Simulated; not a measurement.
**LaZn with and without relativity**

```yaml
crystal:
  lattice:
    - [3.76321, 0.00000, 0.00000]
    - [0.00000, 3.76321, 0.00000]
    - [0.00000, 0.00000, 3.76321]
  atoms:
    - { symbol: La, position: [0.50000, 0.50000, 0.50000] }
    - { symbol: Zn, position: [0.00000, 0.00000, 0.00000] }
```

The cell comes from a relaxation on PAW files under the same functional, begun from a database entry that needn't be the ground state.

All-electron LAPW under PBE, with a Γ-centred 11×11×11 k mesh, Fermi–Dirac smearing of 0.05 eV, no spin polarisation. The basis error target is 0.5 meV/atom. The same cell is solved at each level of relativity (Schrödinger's equation, the scalar-relativistic one, Dirac's), and each level may then relax the cell.

The elements are taken as La dhcp, Zn hcp, each relaxed on PAW files under the same functional and computed by the same method as the compound; zero-point and thermal terms are left out. Formation energies keep the scalar-relativistic cells of compound and elements, so at the other levels neither side is at rest.

```csv
level,P at the cell (GPa),gap (eV),ΔE(formation) at the fixed cells (eV/atom),relaxed V (Å³/atom)
scalar-relativistic,0.02,0.00,-0.316,26.65
non-relativistic,1.03,0.00,?,?
with spin–orbit coupling,0.00,0.00,-0.317,–
```

Q: What belongs in the row "non-relativistic", column "ΔE(formation) at the fixed cells (eV/atom)"?

A: -0.264.

Q: Give the missing entry: row "non-relativistic", column "relaxed V (Å³/atom)".

A: 27.33.

Q: Does scalar relativity shrink or swell this crystal?

A: It shrinks it by 2.5 % in volume against the non-relativistic cell.

Q: How do the Löwdin populations move when relativity is switched off?

A: La 6s 0.83 → 0.79, La 5d 2.78 → 2.51, La 4f 0.16 → 0.43 electrons an atom. 

Time and hardware: 6 timed runs behind this (inputs of 2 atoms) took 27 s to 4.3 min of wall time each (median 46 s), on one thread of Arm Neoverse V1. Launch command: `dft run input.yaml --threads 1 --pin off --max-ram 2048MiB --backend cpu --events-out ev --progress --plain --runs-dir out`. The hosts were shared, and the program was a development build.
